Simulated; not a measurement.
Not every guess gives a structure. This one for LaIr₅ was tried:

The guess for LaIr₅ was made by a generator: random cell by space group and Wyckoff sites (F-43m, No. 216). Lengths were set from tabulated atomic sizes, so they are only a guess.

```
La Ir
1.0
     0.00000    3.25659    3.25659
     3.25659    0.00000    3.25659
     3.25659    3.25659    0.00000
La Ir
1 5
Direct
  0.25000 0.25000 0.25000
  0.50000 0.50000 0.50000
  0.05400 0.05400 0.05400
  0.05400 0.05400 0.83799
  0.05400 0.83799 0.05400
  0.83799 0.05400 0.05400
```

All numbers below come from DFT PBE, scalar-relativistic, plane waves, PAW.

Input of a coarse relaxation:

```yaml
crystal:
  lattice:
    - [0.0, 3.25658553, 3.25658553]
    - [3.25658553, 0.0, 3.25658553]
    - [3.25658553, 3.25658553, 0.0]
  atoms:
    - { symbol: La, position: [0.25, 0.25, 0.25] }
    - { symbol: Ir, position: [0.5, 0.5, 0.5] }
    - { symbol: Ir, position: [0.05400453, 0.05400453, 0.05400453] }
    - { symbol: Ir, position: [0.05400453, 0.05400453, 0.8379864] }
    - { symbol: Ir, position: [0.05400453, 0.8379864, 0.05400453] }
    - { symbol: Ir, position: [0.8379864, 0.05400453, 0.05400453] }
basis:
  ecutwfc: 420
kpoints:
  mp_grid: { grid: [4, 4, 4] }
hamiltonian:
  xc: pbe
scf:
  occupations: { method: gaussian, width: 0.1 }
  lower_state_search: "off"
output:
  forces: true
  stress: true
  eigenvalues: true
relax:
  adjacent_minimum: "off"
  f_tol: 0.04
  max_steps: 70
  cell: { stress_tol: 0.4 }
```

```bash
dft run input.yaml --threads 1 --pin off --max-ram 2560MiB --backend cpu --events-out ev --progress --plain --runs-dir out
```

Last lines of the log:

```
SCF iter  10: F=—  HF=-63646.139228 eV  |F-HF|=—  |Δ(HF+E_count)|=   8.47e-1  Δρ=1.12e-2  dr2=1.22e-1  ethr=1.77e-3  ⟨swp⟩=11.1  Hψ=1788  notcnv=0  defer=31
SCF iter  11: F=—  HF=-63646.137744 eV  |F-HF|=—  |Δ(HF+E_count)|=   1.48e-3  Δρ=9.21e-3  dr2=7.33e-2  ethr=1.27e-4  ⟨swp⟩=6.8  Hψ=955  notcnv=0  defer=18
SCF iter  12: F=—  HF=-63646.115783 eV  |F-HF|=—  |Δ(HF+E_count)|=   2.20e-2  Δρ=3.27e-3  dr2=9.06e-3  ethr=7.63e-5  ⟨swp⟩=6.9  Hψ=966  notcnv=0  defer=15
SCF iter  13: F=—  HF=-63646.112443 eV  |F-HF|=—  |Δ(HF+E_count)|=   3.34e-3  Δρ=7.80e-4  dr2=5.20e-4  ethr=9.44e-6  ⟨swp⟩=5.4  Hψ=918  notcnv=0  defer=16
SCF iter  14: F=—  HF=-63646.112313 eV  |F-HF|=—  |Δ(HF+E_count)|=   1.30e-4  Δρ=1.81e-4  dr2=3.16e-5  ethr=5.42e-7  ⟨swp⟩=2.2  Hψ=810  notcnv=0  defer=15
SCF iter  15: F=—  HF=-63646.112349 eV  |F-HF|=—  |Δ(HF+E_count)|=   3.62e-5  Δρ=7.30e-5  dr2=4.74e-6  ethr=3.29e-8  ⟨swp⟩=2.2  Hψ=784  notcnv=0  defer=16
SCF iter  16: F=-63646.112348 eV  HF=-63646.112348 eV  |F-HF|=2.36e-8  |Δ(HF+E_count)|=   1.26e-6  Δρ=5.21e-6  dr2=2.84e-8  ethr=1.04e-10  ⟨swp⟩=18.4  Hψ=4389  notcnv=0
Error: refused after 16 iterations: one_centre_occupation = 5.60e0 (threshold 2.00e0); read on the Ir atom at site 3 (counted from 0), in its partial waves of l = 1. The loop had accepted its state. The figure is how many electrons the atom's PAW partial-wave expansion lays in one spin orbital insid
```

Question: Why is there no result?

Answer: The SCF loop converged, but the program refused the state. The PAW expansion on Ir put 5.60 electrons into one spin orbital, where the Pauli principle allows one. The run has most likely filled a ghost state of the dataset, or the PAW spheres overlap too strongly; at the start of this run the shortest distance is 0.99 Å. No property of the compound can be read from it.

The run took 24 s on 1 thread of Arm Neoverse V1, on a shared host, peak memory 0.33 GiB.
